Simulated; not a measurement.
KTaO$_{3}$:
```xyz
5
Lattice="3.9841 0.0000 0.0000 0.0000 3.9841 0.0000 0.0000 0.0000 3.9841" Properties=species:S:1:pos:R:3 pbc="T T T"
K      1.9921     1.9921     1.9921
Ta     0.0000     0.0000     0.0000
O      0.0000     1.9921     0.0000
O      1.9921     0.0000     0.0000
O      0.0000     0.0000     1.9921
```

Relaxed with PBEsol. Special points in fractions of this cell's reciprocal vectors: Γ (0.000, 0.000, 0.000); X (0.000, 0.500, 0.000); M (0.500, 0.500, 0.000); R (0.500, 0.500, 0.500).

Task: List the band energies nearest the valence-band maximum at these points for DFT-PBEsol with PAW potentials.

Result: In eV from the valence-band maximum; about four levels below and three above (degenerate sets whole), none deeper than 8.9 eV; points with the same levels are listed once.

```tsv
k	below	above
Γ	-1.08 -1.08 -1.08 -0.63 -0.63 -0.63	2.15 2.15 2.15
X	-2.18 -1.55 -0.85 -0.85	2.31 5.04 5.04
M	-1.64 -1.45 -1.45 -0.04	5.08 5.08 6.38
R	-3.94 -3.94 -3.94 0.00 0.00 0.00	6.52 6.52 6.52
```

Space group Pm-3m (cubic perovskite). Symmetry was held in the PBEsol relaxation. No spin polarisation was allowed. Spin–orbit coupling is left out wherever it is not named.

Potentials: the earlier of the program's two PAW sets. The files were generated under PBE; for other functionals the program regenerates the frozen cores, and for LDA and PBEsol the local potential too.
